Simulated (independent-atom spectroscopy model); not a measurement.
**X-ray reflectivity of InP / La₂O₃ / Si**

Simulated: specular X-ray reflectivity by Parratt recursion with Névot-Croce roughness and Henke factors; no beam divergence or background; θ is the grazing angle of incidence, not 2θ. Photon energy 10000 eV; layers from the top.

| layer | density (g/cm³) | thickness (nm) | roughness of its top (nm) |
| --- | --- | --- | --- |
| InP | 4.28 | 1.87 | 0.43 |
| La₂O₃ | 5.82 | 41.6 | 0.62 |
| Si | 2.33 | substrate | 0.73 |

| θ (°) | log₁₀ R |
| --- | --- |
| 0.07 | -0.02 |
| 0.09 | -0.03 |
| 0.11 | -0.03 |
| 0.13 | -0.04 |
| 0.15 | -0.05 |
| 0.17 | -0.06 |
| 0.19 | -0.08 |
| 0.21 | -0.11 |
| 0.23 | -0.15 |
| 0.25 | -0.25 |
| 0.27 | -0.58 |
| 0.29 | -0.80 |
| 0.31 | -1.23 |
| 0.33 | -1.16 |
| 0.35 | -1.57 |
| 0.37 | -1.68 |
| 0.39 | -1.58 |
| 0.41 | -2.01 |
| 0.43 | -2.16 |
| 0.45 | -1.92 |
| 0.47 | -2.20 |
| 0.49 | -2.70 |
| 0.51 | -2.32 |
| 0.53 | -2.33 |
| 0.55 | -2.87 |
| 0.57 | -2.90 |
| 0.59 | -2.58 |
| 0.61 | -2.78 |
| 0.63 | -3.44 |
| 0.65 | -3.07 |
| 0.67 | -2.88 |
| 0.69 | -3.22 |
| 0.71 | -3.82 |
| 0.73 | -3.27 |
| 0.75 | -3.19 |
| 0.77 | -3.65 |
| 0.79 | -4.03 |
| 0.81 | -3.48 |
| 0.83 | -3.48 |
| 0.85 | -4.05 |
| 0.87 | -4.16 |
| 0.89 | -3.69 |
| 0.91 | -3.76 |
| 0.93 | -4.39 |
| 0.95 | -4.28 |
| 0.97 | -3.88 |
| 0.99 | -4.01 |
| 1.01 | -4.65 |
| 1.03 | -4.38 |
| 1.05 | -4.06 |

The reflectivity stays below one half from 0.27° on. Away from its ends the grid shows 11 minima deeper than 0.02 in log₁₀ R, and log₁₀ R is -4.1 at 1.05°.
